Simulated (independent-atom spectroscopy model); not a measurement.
Microprobe k-ratios of Sc₇CBr₁₂

Material: Sc₇CBr₁₂, density 4.206 g/cm³ (from a DFT-relaxed cell). Simulated microprobe data: single-scattering Monte Carlo (8000 tracks, Dirac elastic cross sections, Joy-Luo stopping), k-ratios against notional pure-element standards, absorption on the way out, no fluorescence or Coster-Kronig feeding. H to Be give no line. Absorption of lines under 1 keV comes from tables that are poor there, so their k-ratios are uncertain by tens of per cent; lines near an edge of the matrix are ill-defined too.

Beam 10 keV at normal incidence, take-off angle 52.5°.

| line | mass share (%) | k-ratio | k / mass fraction | escaping fraction | mean depth (nm) |
| --- | --- | --- | --- | --- | --- |
| Sc Kα | 24.5 | 0.262 | 1.07 | 0.96 | 160 |
| C Kα | 0.9 | 0.00282 | 0.30 | 0.15 | 240 |
| Br Lα | 74.6 | 0.703 | 0.94 | 0.87 | 210 |

Run: 0.51 s of CPU time on 1 thread of Intel(R) Xeon(R) Processor @ 2.60GHz (shared host), peak memory 0.87 GiB. The time includes the standards where they had not yet been cached.
